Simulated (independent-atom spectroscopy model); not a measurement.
Calculated: angle-resolved photoelectron peak ratio of a uniform film on a substrate, with effective attenuation lengths from TPP-2M inelastic mean free paths (nominal band gaps) corrected for elastic scattering by the single-scattering albedo, Dirac-Hartree-Slater cross sections, magic-angle geometry in the dipole approximation. Angles are from the surface normal. Film GaN (5.59 g/cm³) on Al₂O₃ (3.95 g/cm³), photon energy 1486.7 eV, peaks Ga 2p3/2 (film) and O 1s (substrate).

Attenuation lengths: 0.741 nm for the film peak in the film, 1.57 nm for the substrate peak in the film and 2.06 nm in the substrate.

Q: The model is R = R∞·[1 − exp(−d/(L_f cos θ))]/exp(−d/(L_s cos θ)), with L_f and L_s the lengths of the film and substrate peaks in the film, and R∞ = 1.512 the ratio of the two bulk signals. How thick is the film?

| emission angle (°) | film/substrate ratio |
| --- | --- |
| 0 | 3.71 |
| 10 | 3.78 |
| 20 | 4.03 |
| 30 | 4.50 |
| 40 | 5.38 |
| 45 | 6.09 |
| 50 | 7.13 |
| 55 | 8.74 |

A: d = 1.6 nm. At normal emission 1 − exp(−d/L_f) = 0.885 and exp(−d/L_s) = 0.361, which gives R ≈ 3.71.
